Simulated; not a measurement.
# Defects and dopants in LuGaAg

Calculated with a plane-wave PAW code (scalar-relativistic, PAW set soft_2), not measured. The host crystal, relaxed (Kohn–Sham gap 0.00 eV):

```yaml
crystal:
  lattice:
    - [5.11897, -2.21840, 0.02974]
    - [5.11897, 2.21840, 0.02974]
    - [-4.55922, 0.00000, 5.10714]
  atoms:
    - { symbol: Ag, position: [0.82709, 0.82709, 0.28199] }
    - { symbol: Ag, position: [0.17291, 0.17291, 0.71801] }
    - { symbol: Ga, position: [0.15993, 0.15993, 0.12073] }
    - { symbol: Ga, position: [0.84007, 0.84007, 0.87927] }
    - { symbol: Lu, position: [0.46603, 0.46603, 0.71065] }
    - { symbol: Lu, position: [0.53397, 0.53397, 0.28935] }
```

Atoms are relaxed in small periodic supercells at the host's cell. Formation energies are those of the neutral defect, with atoms from and to the elements' standard states and no corrections; they are left out where an element with a U changes, an open 4f shell is known to end too high at times, atoms moved far or the cell holds a carrier in a band. Distances are those to the atoms of the nearest element, out to 1.25 times the shortest (mean and range); atoms of other elements can lie among them. They are left out where the atom moved off its site or the cell is too small to hold the shell. Moments under 0.05 μB aren't shown.

```csv
defect,method,host atoms,formation energy (eV),"nearest element, host → defect (Å)",notes
Ag interstitial,PBEsol,24,–,–,a b
Ga vacancy,PBEsol,24,?,?,–
Lu vacancy,PBEsol,24,2.88,6 Ag: 3.10 (3.03 to 3.17) → 3.09 (3.00 to 3.19),–
```

Notes: a, most atoms moved far, the host may distort by itself; b, one start site alone, and another structure may lie lower.

Question: Fill in the withheld row.

Answer: formation energy (eV): 1.96; nearest element, host → defect (Å): 1 Ga: 2.51 → 2.42.

Caveats: one start alone; small cells.

Wall-clock times, where recorded: PBEsol single point (3 runs, 24 atoms), 18 to 24 s each; PBEsol cell relaxation (3 runs, 6 atoms), 75 to 91 s each; PBEsol relaxation (3 runs, 23 to 25 atoms), 3.8 to 12 min each. They ran on 8 threads of Arm Neoverse V1 or Arm Neoverse V2. Launch command: `dft run input.yaml --threads 8 --pin off --max-ram 14336MiB --backend cpu --events-out ev --progress --plain --runs-dir out`. The times give a sense of scale, and aren't a controlled comparison. The machines were shared with other jobs. The program was a development build.
